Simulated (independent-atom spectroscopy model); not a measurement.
Simulated: angle-resolved photoelectron peak ratio of a uniform film on a substrate, with effective attenuation lengths from TPP-2M inelastic mean free paths (nominal band gaps) corrected for elastic scattering by the single-scattering albedo, Dirac-Hartree-Slater cross sections, magic-angle geometry in the dipole approximation. Angles are from the surface normal. Film Rh (11.88 g/cm³) on SiO₂ (2.2 g/cm³), photon energy 1253.6 eV, peaks Rh 3d5/2 (film) and O 1s (substrate).

Attenuation lengths: 1.03 nm for the film peak in the film, 0.825 nm for the substrate peak in the film and 2.05 nm in the substrate.

Task: The model is R = R∞·[1 − exp(−d/(L_f cos θ))]/exp(−d/(L_s cos θ)), with L_f and L_s the lengths of the film and substrate peaks in the film, and R∞ = 2.303 the ratio of the two bulk signals. How thick is the film?

```
emission angle (°)  film/substrate ratio
                 0                  2.32
                10                  2.38
                20                  2.55
                30                  2.90
                40                  3.53
                45                  4.04
                50                  4.78
                55                  5.90
```

Result: d = 0.64 nm. At normal emission 1 − exp(−d/L_f) = 0.464 and exp(−d/L_s) = 0.460, which gives R ≈ 2.32.
